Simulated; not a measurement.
Phonons of a relaxed structure of CdTe by density-functional perturbation theory (low response-accuracy setting, no LO–TO term) at Γ and zone-boundary points with q components 0 or ½ of the primitive reciprocal vectors. Calculation: PBE (plane waves to 420 eV, PAW, scalar-relativistic). Γ-centred k-mesh 10×10×10, Fermi–Dirac smearing 0.05 eV. The values are rounded to 5 cm⁻¹; in metals and narrow-gap cells they move by 10 % and more with mesh and smearing.

```xyz
2
Lattice="0.0000 3.3096 3.3096 3.3096 0.0000 3.3096 3.3096 3.3096 0.0000" Properties=species:S:1:pos:R:3 pbc="T T T"
Te     4.9643     4.9643     4.9643
Cd     0.0000     0.0000     0.0000
```

Space group F-43m (No. 216), zinc blende type.

| q | wavenumbers (cm⁻¹; i marks imaginary) |
|---|---|
| Γ | 0 (×3), 130 (×3) |
| L (½, 0, 0) | 30 (×2), 105, 130 (×2), 135 |
| X (½, ½, 0) | 35 (×2), 120, 120 (two separate modes that round alike), 135 (×2) |

No instability shows at these points (nothing beyond 15i cm⁻¹, the threshold used here). Other wavevectors were not sampled, so this does not prove stability.

No spin polarisation in the result.
